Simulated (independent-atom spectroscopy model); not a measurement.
## X-ray reflectivity of Bi₂Se₃ / GaN

Model calculation of the specular X-ray reflectivity by Parratt recursion with Névot-Croce roughness and Henke factors; no beam divergence or background; θ is the grazing angle of incidence, not 2θ. Photon energy 17479.3 eV; layers from the top.

```
 layer  density (g/cm³)  thickness (nm)  roughness of its top (nm)
Bi₂Se₃             6.25            10.2                       0.73
   GaN             6.15       substrate                       0.93
```

(θ (°), log₁₀ R): (0.090, -0.07), (0.130, -0.15), (0.170, -1.21), (0.210, -1.52), (0.250, -1.93), (0.290, -2.44), (0.330, -2.81), (0.370, -2.96), (0.410, -3.15), (0.450, -3.47), (0.490, -3.82), (0.530, -4.02), (0.570, -4.15), (0.610, -4.36), (0.650, -4.65), (0.690, -4.93), (0.730, -5.12), (0.770, -5.29), (0.810, -5.52), (0.850, -5.79), (0.890, -6.06), (0.930, -6.27), (0.970, -6.48), (1.010, -6.73), (1.050, -7.01), (1.090, -7.27), (1.130, -7.52), (1.170, -7.77), (1.210, -8.04), (1.250, -8.33), (1.290, -8.61), (1.330, -8.89)

The reflectivity stays below one half from 0.17° on. Away from its ends the grid shows no minima deeper than 0.02 in log₁₀ R, and log₁₀ R is -8.9 at 1.33°.
